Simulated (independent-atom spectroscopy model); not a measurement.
## X-ray reflectivity of AlAs / BN / InP

Calculated: specular X-ray reflectivity by Parratt recursion with Névot-Croce roughness and Henke factors; no beam divergence or background; θ is the grazing angle of incidence, not 2θ. Photon energy 17479.3 eV; layers from the top.

```tsv
layer	density (g/cm³)	thickness (nm)	roughness of its top (nm)
AlAs	3.22	5.33	0.93
BN	1.92	6.65	0.14
InP	4.81	substrate	0.1
```

(θ (°), log₁₀ R): (0.090, -0.04), (0.130, -0.20), (0.170, -1.05), (0.210, -1.49), (0.250, -2.39), (0.290, -3.96), (0.330, -2.92), (0.370, -3.08), (0.410, -3.70), (0.450, -3.71), (0.490, -3.49), (0.530, -3.66), (0.570, -4.27), (0.610, -5.37), (0.650, -4.51), (0.690, -4.33), (0.730, -4.38), (0.770, -4.48), (0.810, -4.60), (0.850, -4.85), (0.890, -5.30), (0.930, -5.59), (0.970, -5.25), (1.010, -5.04), (1.050, -4.99), (1.090, -5.07), (1.130, -5.27), (1.170, -5.61), (1.210, -6.01), (1.250, -5.95), (1.290, -5.66), (1.330, -5.51), (1.370, -5.49), (1.410, -5.59), (1.450, -5.83), (1.490, -6.20), (1.530, -6.46), (1.570, -6.24), (1.610, -5.99), (1.650, -5.89), (1.690, -5.91), (1.730, -6.05), (1.770, -6.33), (1.810, -6.69), (1.850, -6.75), (1.890, -6.49), (1.930, -6.29), (1.970, -6.23), (2.010, -6.29), (2.050, -6.47)

The reflectivity stays below one half from 0.17° on. Away from its ends the grid shows 7 minima deeper than 0.02 in log₁₀ R, and log₁₀ R is -6.5 at 2.05°.
